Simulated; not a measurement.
Crystals of one structure type (rock salt) and one family of elements, relaxed and computed with plane-wave PAW PBEsol.

```tsv
crystal	V (Å³/atom)	gap (eV)
LiF	8.05	9.05
KF	18.68	?
LiBr	19.80	4.98
LiI	25.70	4.31
CsF	26.41	5.39
KBr	35.13	4.34
RbBr	40.07	4.22
```

Q: Fit a straight line to E_g against V and predict the withheld value.

A: Least squares on the 6 shown rows: E_g = -0.138 × V + (8.950), with a scatter of 0.90. For KF this gives 6.37. The run itself gave 6.15, within the scatter.

All cells were relaxed under the symmetry of their starts (and spin orders); stability against distortions was not tested throughout. Spin–orbit coupling is left out wherever it is not named.

Potentials: the later of the program's two PAW sets.
